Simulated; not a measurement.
Starting cell, NbN (rock salt):

```
CELL_PARAMETERS angstrom
      0.00000     2.20561     2.20561
      2.20561     0.00000     2.20561
      2.20561     2.20561     0.00000
ATOMIC_POSITIONS crystal
  N  0.00000 0.00000 0.00000
  Nb 0.50000 0.50000 0.50000
```

In this cell atom 2 (Nb, nearest neighbour N at 2.206 Å; its periodic images, 3.1 Å or more away, move with it) is moved by s along Cartesian z, unit vector (0.000, 0.000, 1.000); all other atoms and the cell stay fixed.

Method: r2SCAN (plane waves to 500 eV, PAW, scalar-relativistic). k mesh 15×15×15 (Γ-centred), Fermi-Dirac smearing 0.05 eV. The energy includes the smearing's −TS. With partly filled bands, energies and forces of such displacements shift with the k mesh and the smearing. NbN is run without spin polarisation. NbN was relaxed with its symmetry unable to fall. This is a high-temperature form of NbN. ΔE is measured from the undisplaced structure.

The scan covers s from -0.440 to 0.440 Å in 11 points.

Is this a single well or a double well?

A single well with its minimum at or next to zero displacement.

Is the energy the same for equal positive and negative displacements?

Even: the same for both signs. With its periodic images moving along, the atom's site symmetry in this cell is m-3m.

What is the energy change at s = 0.440 Å?

1082 meV/cell.

What force acts on the atom along the line at s = -0.440 Å?

6.97 eV/Å.

What is the force constant k = d²E/ds² of this move at s = 0?

7.10 eV/Å².

(For displaced atoms, the force is minus the slope of the energy, and its curvature is a force constant, which sets phonon frequencies.)
